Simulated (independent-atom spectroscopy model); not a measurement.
## LuWO₄: ion backscattering

Material: LuWO₄, density 10.086 g/cm³ (from a DFT-relaxed cell). Calculated for a thin film: kinematic factor at the mean atomic weight, Rutherford cross section in the laboratory frame with L'Ecuyer screening, area = atoms × cross section. Energy loss, isotope splitting and nuclear resonances are left out, resolution is ideal, and atoms about as light as the ion give no peak.

Conditions: 2 MeV ⁴He ions, scattering angle 120°.

```
energy (keV)  assignment  relative intensity  kinematic factor  cross section (b/sr)
         927           O                 4.4            0.4635                 0.137
        1867          Lu                92.1            0.9337                  11.4
        1874           W               100.0            0.9368                  12.4
```

Question: How do the shares of the listed intensity compare with the atomic fractions?

Answer: W: 50.9 % of the intensity, 16.7 % of the atoms; Lu: 46.9 % of the intensity, 16.7 % of the atoms; O: 2.2 % of the intensity, 66.7 % of the atoms. The Rutherford cross section grows roughly as Z².
